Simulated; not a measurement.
The relaxed structure here is a generated cell of VN: the first start was made by a random draw of sites in a space group, and the end was not matched to a known phase here, so it may be hypothetical. Known forms of VN include space group No. 225.

The end point of a relaxation of VN. The numbers are results of PBEsol (plane waves to 420 eV, PAW, scalar-relativistic), not measurements.

```cif
data_NV
_chemical_formula_sum 'N1 V1'
_space_group_name_H-M_alt 'P 1'
_space_group_IT_number 1
_cell_length_a 2.71877
_cell_length_b 2.71877
_cell_length_c 2.88685
_cell_angle_alpha 90.000
_cell_angle_beta 90.000
_cell_angle_gamma 90.000
loop_
_space_group_symop_operation_xyz
  'x, y, z'
loop_
_atom_site_label
_atom_site_type_symbol
_atom_site_fract_x
_atom_site_fract_y
_atom_site_fract_z
_atom_site_occupancy
N1 N 0.50000 0.50000 0.00000 1
V1 V 0.00000 0.00000 0.00000 1
```

**Question.** Determine the symmetry and give the standard cell with its independent sites.

**Answer.** Space group P4/mmm (No. 123); a = 2.719 Å, b = 2.719 Å, c = 2.887 Å, α = 90.00°, β = 90.00°, γ = 90.00°

| atom | site | symmetry | x | y | z |
|---|---|---|---|---|---|
| N | 1c | 4/mmm | 0.5000 | 0.5000 | 0.0000 |
| V | 1a | 4/mmm | 0.0000 | 0.0000 | 0.0000 |

**Question.** Give the shortest distances between elements (the closest pairs, up to four, under 3.6 Å).

**Answer.** N–V 1.92 Å; N–N 2.72 Å; V–V 2.72 Å.

```yaml
volume_per_atom: 10.67 Å³
band_gap: no gap (metallic)
Density of states at the Fermi level: about 0.70 states/eV/atom (0.05 eV Fermi–Dirac broadening, 17×17×16 k-mesh)
magnetic_moment: zero (the starting moments vanished)
```

No spin polarisation in the result: the starting moments vanished.

The run could not lose the symmetry of its start, so the end can be a saddle point.
